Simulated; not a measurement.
SiC:
```cif
data_C6Si6
_chemical_formula_sum 'Si6 C6'
_space_group_name_H-M_alt 'P 1'
_space_group_IT_number 1
_cell_length_a 3.07898
_cell_length_b 3.07898
_cell_length_c 15.10675
_cell_angle_alpha 90.000
_cell_angle_beta 90.000
_cell_angle_gamma 120.000
loop_
_space_group_symop_operation_xyz
  'x, y, z'
loop_
_atom_site_label
_atom_site_type_symbol
_atom_site_fract_x
_atom_site_fract_y
_atom_site_fract_z
_atom_site_occupancy
Si1 Si 0.33333 0.66667 0.83300 1
Si2 Si 0.66667 0.33333 0.33300 1
Si3 Si 0.66667 0.33333 0.66651 1
Si4 Si 0.33333 0.66667 0.16651 1
Si5 Si 0.00000 0.00000 0.49972 1
Si6 Si 0.00000 0.00000 0.99972 1
C1 C 0.00000 0.00000 0.87437 1
C2 C 0.00000 0.00000 0.37437 1
C3 C 0.33333 0.66667 0.70800 1
C4 C 0.66667 0.33333 0.20800 1
C5 C 0.66667 0.33333 0.54151 1
C6 C 0.33333 0.66667 0.04151 1
```

Relaxed with PBEsol.

### Question
Decompose the optical modes at the zone centre into irreducible representations, and say which are infrared and Raman allowed.

### Answer
Point group 6mm: Γ_opt = 5A1 + 6B1 + 5E1 + 6E2. Infrared: A1, E1. Raman: A1, E1, E2.

### Question
Assign frequencies (DFPT, PBEsol in a plane-wave PAW code; without the LO–TO term).

### Answer
E2 139, E2 144, E1 225, E1 230, E2 254, B1 276, B1 279, A1 496, A1 504, B1 602, E2 761, E1 764, E1 771, A1 778, E2 780, E2 781, E1 788, B1 824, A1 870, A1 875, B1 926, B1 933 cm⁻¹.

Subscripts of B labels follow the axes of the standard setting.

Space group P6_3mc (6H polytype). The first step of the workflow began from a Materials Project structure, measured or hypothetical. Its sites differ from those of the usual phase in this space group: another stacking or structure type. The cell was relaxed with PBEsol under the symmetry of its start; phonons on a q-mesh show no instability.

Potentials: the earlier of the program's two PAW sets. The files were generated under PBE; for other functionals the program regenerates the frozen cores, and for LDA and PBEsol the local potential too.
